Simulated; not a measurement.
ZnS in space group R3m (No. 160; Pearson symbol hR12) under volume change, the unnamed program at the r²SCAN level (PAW), shape and atoms relaxed at each volume.

| V (Å³/atom) | E − E(relaxed) (meV/atom) | P (GPa) | gap on the k-mesh (eV) |
|---|---|---|---|
| 17.809 | 45.9 | 9.09 | 3.17 |
| 18.396 | 19.3 | 5.56 | 3.02 |
| 18.983 | 4.6 | 2.56 | 2.87 |
| 19.571 | 0.0 | 0.00 | 2.73 |
| 20.158 | ___ | ___ | ___ |
| 20.745 | 15.6 | -4.03 | 2.46 |
| 21.332 | ___ | ___ | ___ |

Question: Complete the blanks.

Answer: 
- 21.332, E − E(relaxed) (meV/atom): 33.3
- 21.332, P (GPa): -5.61
- 21.332, gap on the k-mesh (eV): 2.34
- 20.158, E − E(relaxed) (meV/atom): 4.1
- 20.158, P (GPa): -2.18
- 20.158, gap on the k-mesh (eV): 2.59

Question: What does a third-order Birch–Murnaghan fit give for V₀, B₀ and B′?

Answer: V₀ = 19.57 Å³/atom, B₀ = 78.5 GPa, B′ = 4.3.

Question: How does the gap respond to pressure near equilibrium?

Answer: dE_g/d ln V ≈ -4.6 eV, so dE_g/dP = −(dE_g/d ln V)/B₀ ≈ 59 meV/GPa (for the gap sampled on this mesh).

The workflow started from a Materials Project entry (that database holds measured and hypothetical structures alike); the Crystallography Open Database files this formula in space group No. 160, but the cells were not matched. It is not the phase usual at ambient conditions (space group No. 186, 216). The r²SCAN relaxation kept the symmetry of its start; whether a distortion lowers the energy is not shown.

Potentials: the later of the program's two PAW sets.
